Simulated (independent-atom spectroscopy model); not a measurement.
**Electron-excited X-ray lines of Li₂MgMn₃O₈**

Material: Li₂MgMn₃O₈, density 3.795 g/cm³ (from a DFT-relaxed cell). Calculated thin-foil intensities (RBEB ionisation, xraylib yields and rates) for an ideal detector. Only a fixed set of main lines is modelled (Kα, Kβ; from Sc Lℓ, Lη, Lα, Lβ1-4,6,15, Lγ1-3; from Gd Mα and Mβ, which are rough), and Siegbahn partners within 80 eV are merged at their weighted mean. Lines under 0.5 % are left out.

Conditions: 200 keV beam, spectrum up to 40 keV.

```
energy (keV)  assignment  relative intensity
       0.525     O Kα1,2               100.0
       0.556       Mn Lℓ                 6.3
       0.568       Mn Lη                 1.8
       0.637    Mn Lα1,2                47.5
       0.648      Mn Lβ1                14.7
       0.720    Mn Lβ3,4                 2.9
       1.254    Mg Kα1,2                18.7
       5.895    Mn Kα1,2                75.1
       6.490    Mn Kβ1,3                10.1
```

No peak is listed for Li: its lines are not excited, lie outside the range or fall under the cut.
